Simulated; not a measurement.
LaC (rock salt), relaxed and computed with several functionals (plane waves, PAW).

```json
[
 {"functional": "PBE", "a (Å)": "5.431", "ΔH_f (eV/atom)": "0.39", "B₀ by P(V) fit (GPa)": "79.9"},
 {"functional": "r²SCAN", "a (Å)": "(withheld)", "ΔH_f (eV/atom)": "(withheld)", "B₀ by P(V) fit (GPa)": "(withheld)"},
 {"functional": "PBEsol", "a (Å)": "5.350", "ΔH_f (eV/atom)": "0.40", "B₀ by P(V) fit (GPa)": "87.3"}
]
```

Task: Some entries are withheld; supply them.

Result: 
- r²SCAN, a (Å): 5.439
- r²SCAN, ΔH_f (eV/atom): 0.28
- r²SCAN, B₀ by P(V) fit (GPa): 85.5

Typed or built starts, not in the databases checked: LaC, rock salt. This cell is hypothetical: its formation energy is positive with all three functionals, so it is unstable against the elements. All cells were relaxed under the symmetry of their starts (and spin orders); stability against distortions was not tested throughout. Scalar-relativistic: spin–orbit coupling is off unless named, which matters more the heavier the elements.

Potentials: the earlier of the program's two PAW sets. The files were generated under PBE; for other functionals the program regenerates the frozen cores, and for LDA and PBEsol the local potential too.

The program is a plane-wave DFT code.

Formation energies count from the lowest solids of the elements computed at the same level, not from gases.
